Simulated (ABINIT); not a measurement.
ABINIT input for YBrO, PBE with JTH PAW datasets:

```
pp_dirpath "./pseudo"
pseudos "Y.GGA_PBE-JTH.xml, Br.GGA_PBE-JTH.xml, O.GGA_PBE-JTH.xml"

acell 3*1.0 angstrom
rprim
    3.840870000000     0.000000000000     0.000000000000
    0.000000000000     3.840870000000     0.000000000000
    0.000000000000     0.000000000000     8.643180000000
ntypat 3
znucl 39 35 8
natom 6
typat 1 1 2 2 3 3
xred
    0.000000000000     0.500000000000     0.130190000000
    0.500000000000    -0.000000000000     0.869810000000
    0.000000000000     0.500000000000     0.678780000000
    0.500000000000    -0.000000000000     0.321220000000
    0.000000000000    -0.000000000000     0.000000000000
    0.500000000000     0.500000000000     0.000000000000
tolsym 1e-5
chksymtnons 0
chkprim 0

ecut 22.5
pawecutdg 45
pawovlp 20
ngkpt 6 6 3
nshiftk 1
shiftk 0 0 0
nband 27
occopt 7
tsmear 0.001
diemac 8
tolvrs 1e-10
nstep 90

nucefg 2
quadmom 0 0.313 0.0256
nucfc 1
prtwf 0
prtden 0
prteig 0
prtebands 0
prtgsr 0
```

The cell comes from the Materials Project (a computed structure). It is YBrO in P4/nmm; whether this form has been observed was not checked. Stability against distortions was not tested. The layers lie 3.1 Å apart; this gap hangs on dispersion, and neither it nor the stacking was checked against the measured crystal. The run has no spin polarisation.

Each row changes or adds one setting. The quadmom values are sizes without sign and don't touch the SCF cycle. The limit is 90 steps.  

```csv
setting typed,SCF steps,k-points,converged
as in the input,17,20,yes
diemac = 16,16,20,yes
diemac = 4,15,20,yes
diemix = 0.2,32,20,yes
diemix = 0.4,19,20,yes
diemix = 1.0,16,20,yes
iscf = 13,19,20,yes
iscf = 3,23,20,yes
nline = 8,18,20,yes
npulayit = 12,17,20,yes
npulayit = 2,15,20,yes
```

Fewest SCF steps among converged rows: 15 (diemac = 4, npulayit = 2); most steps: 32 (diemix = 0.2). Steps of different solvers differ in work.
